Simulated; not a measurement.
The symmetry is R-3m (No. 166, trigonal); conventional cell a = 3.478 Å, c = 19.330 Å, 16.88 Å³ an atom. Around Tl lie 6 O at 2.91 Å; around Y lie 6 O at 2.30 Å; around O lie 3 Y at 2.30 Å and 3 Tl at 2.91 Å.

The axes x, y and z are those of this cell:
```xyz
4
Lattice="1.7392 1.0042 6.4433 -1.7392 1.0042 6.4433 0.0000 -2.0083 6.4433" Properties=species:S:1:pos:R:3 pbc="T T T"
Tl    1.7392    1.0042    6.4433
Y     0.0000    0.0000    9.6649
O     0.0000    0.0000    4.3357
O     0.0000    0.0000   14.9941
```

Unstrained: With r2SCAN the valence top lies at T and the conduction bottom at F, 1.786 eV higher; the smallest vertical gap, at L, is 1.944 eV. The HSE06 gap is indirect, 2.274 eV (L to F), below the direct gap of 2.415 eV at L. Meshes: r2SCAN 8×8×8, HSE06 6×6×6. Strains are changes of length per length, and xy shears are angles. After each strain the atoms were relaxed again with r2SCAN within the symmetry that the strain leaves, so tilts or polar shifts that break it weren't tested; points keep the names that they have in the unstrained zone. The calculation is spin-unpolarised, and the structure need not be a phase that has been made.

(1) Apply xy shear, engineering strain (angle) +1.0 %. How far does the gap move, against the unstrained cell?

## Answers

(1) r2SCAN: the gap goes from 1.786 to 1.775 eV (-0.011 eV). HSE06: the gap goes from 2.274 to 2.252 eV (-0.022 eV). The r2SCAN energy rises by 0.4 meV an atom.

Spin-orbit coupling is left out; in compounds of Pb, Bi, Tl or Hg it can lower a gap by up to about 1 eV, split its edges or invert the bands.

Wall times with 4 atoms in the input: r2SCAN single point (2 runs), 3.9 to 14 s each; HSE06 single point (2 runs), 1.7 to 2.4 min each. They ran on 2 to 4 threads (processor not recorded). The times give a sense of scale, and aren't a controlled comparison. The program was a development build.
